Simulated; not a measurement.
GeSe:
Space group Pnma (No. 62); a = 10.6303 Å, b = 3.8329 Å, c = 4.2000 Å, α = 90.00°, β = 90.00°, γ = 90.00°

```json
[
 {"atom": "Ge", "site": "4c", "symmetry": ".m.", "x": "0.1195", "y": "0.2500", "z": "0.1054"},
 {"atom": "Se", "site": "4c", "symmetry": ".m.", "x": "0.3564", "y": "0.2500", "z": "0.0081"}
]
```

This is the LDA-relaxed structure.

Problem. All from DFT-LDA with PAW potentials, unless another level is named. Estimate the Bader charges.

Solution. Ge +0.61, Se -0.61 e.

The LDA relaxation kept the symmetry of its start. A crystal of weakly bound layers computed without a dispersion correction: the cell and the soft elastic constants depend strongly on that.

Potentials: the later of the program's two PAW sets.
